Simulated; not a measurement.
In r²SCAN in a plane-wave PAW code, C in the rhombohedral graphite structure (R-3m) relaxes to a = 2.456 Å, c = 10.628 Å. C has 3 nearest neighbours from 1.42 Å (trigonal planar).

Electronic character: no gap, with almost no states at the Fermi level (zero-gap or semimetallic).

The start of the workflow was typed in or built on a structure type; the Crystallography Open Database files this formula in space group No. 166, but the cells were not matched. It is not the phase usual at ambient conditions (space group No. 194, 227). The cell was relaxed with r²SCAN under the symmetry of its start; whether a distortion lowers the energy is not shown.

Potentials: the later of the program's two PAW sets.
